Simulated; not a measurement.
A starting guess for LiNbO3:

```xyz
10
Lattice="2.5740 1.4861 4.6210 -2.5740 1.4861 4.6210 0.0000 -2.9722 4.6210" Properties=species:S:1:pos:R:3 pbc="T T T"
Li     0.0000     0.0000     9.9730
Li     0.0000     0.0000     3.0415
Nb     0.0000     0.0000     0.0139
Nb     0.0000     0.0000     6.9454
O     -0.6383     1.4430     8.3756
O      1.5688    -0.1687     8.3756
O     -0.9305    -1.2743     8.3756
O     -1.6435     0.2118     6.0651
O      0.6383    -1.5292     6.0651
O      1.0052     1.3174     6.0651
```

What pressure and largest force component does plane-wave PAW PBEsol find here?

-0.5 GPa and 0.13 eV/Å.

Cell and atoms are relaxed under the start's symmetry. What changes?

The volume shrinks by 0.8 % and the energy changes by 0 meV/atom; space group R3c. Structure at the end of this first relaxation, on a 6×6×6 k-mesh:
```xyz
10
Lattice="2.5671 1.4821 4.6089 -2.5671 1.4821 4.6089 0.0000 -2.9642 4.6089" Properties=species:S:1:pos:R:3 pbc="T T T"
Li     0.0000     0.0000     9.9444
Li     0.0000     0.0000     3.0311
Nb     0.0000     0.0000     0.0221
Nb     0.0000     0.0000     6.9354
O     -0.6435     1.4345     8.3516
O      1.5641    -0.1600     8.3516
O     -0.9206    -1.2745     8.3516
O     -1.6465     0.2076     6.0472
O      0.6435    -1.5297     6.0472
O      1.0030     1.3221     6.0472
```

Symmetry was held in the PBEsol relaxation. The run is not spin-polarised.

Potentials: the later of the program's two PAW sets.
